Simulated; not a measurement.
Crystals of one structure type (rock salt) and one family of elements, relaxed and computed with an electronic-structure code at the PBEsol level (PAW); HSE06 gaps on those cells.

| crystal | gap (eV) | HSE06 gap (eV) |
|---|---|---|
| MgTe | 0.45 | 1.09 |
| BaTe | 1.46 | 2.23 |
| BaO | 1.84 | 3.22 |
| CaSe | 1.88 | ? |
| BaS | 2.04 | 3.07 |
| CaS | 2.16 | 3.33 |
| CaO | 3.54 | 5.31 |

**Question.** Fit a straight line to E_g(HSE06) against E_g and predict the withheld value.

**Answer.** Least squares on the 6 shown rows: E_g(HSE06) = 1.374 × E_g + (0.410), with a scatter of 0.15. For CaSe this gives 2.99. The run itself gave 2.91, within the scatter.

Standing as an ambient phase not checked: MgTe, rock salt. All cells were relaxed under the symmetry of their starts (and spin orders); stability against distortions was not tested throughout. Scalar-relativistic: spin–orbit coupling is off unless named, which matters more the heavier the elements.

Potentials: the later of the program's two PAW sets.
